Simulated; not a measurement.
YPd3:
```cif
data_Pd3Y
_chemical_formula_sum 'Y1 Pd3'
_space_group_name_H-M_alt 'P 1'
_space_group_IT_number 1
_cell_length_a 4.05697
_cell_length_b 4.05697
_cell_length_c 4.05697
_cell_angle_alpha 90.000
_cell_angle_beta 90.000
_cell_angle_gamma 90.000
loop_
_space_group_symop_operation_xyz
  'x, y, z'
loop_
_atom_site_label
_atom_site_type_symbol
_atom_site_fract_x
_atom_site_fract_y
_atom_site_fract_z
_atom_site_occupancy
Y1 Y 0.00000 0.00000 0.00000 1
Pd1 Pd 0.50000 0.50000 0.00000 1
Pd2 Pd 0.00000 0.50000 0.50000 1
Pd3 Pd 0.50000 0.00000 0.50000 1
```

Relaxed with PBEsol.

Question: Decompose the optical modes at the zone centre into irreducible representations, and say which are infrared and Raman allowed.

Answer: Point group m-3m: Γ_opt = 2T1u + T2u. Infrared: T1u. Raman: none.

Question: Assign frequencies (DFPT, DFT-PBEsol with PAW potentials).

Answer: T1u 128, T2u 137, T1u 191 cm⁻¹.

Space group Pm-3m (Cu3Au type). The workflow started from a Materials Project entry (that database holds measured and hypothetical structures alike); the Crystallography Open Database files this formula in space group No. 221, but the cells were not matched. Whether it is the stable phase at ambient conditions was not checked. Symmetry was held in the PBEsol relaxation; of distortions, only those at the zone centre were tested. The run is not spin-polarised. As this level gives no gap, phonon frequencies hold no LO–TO term and depend on the k-mesh and smearing (Fermi–Dirac, 0.1 eV here).

Potentials: the later of the program's two PAW sets.
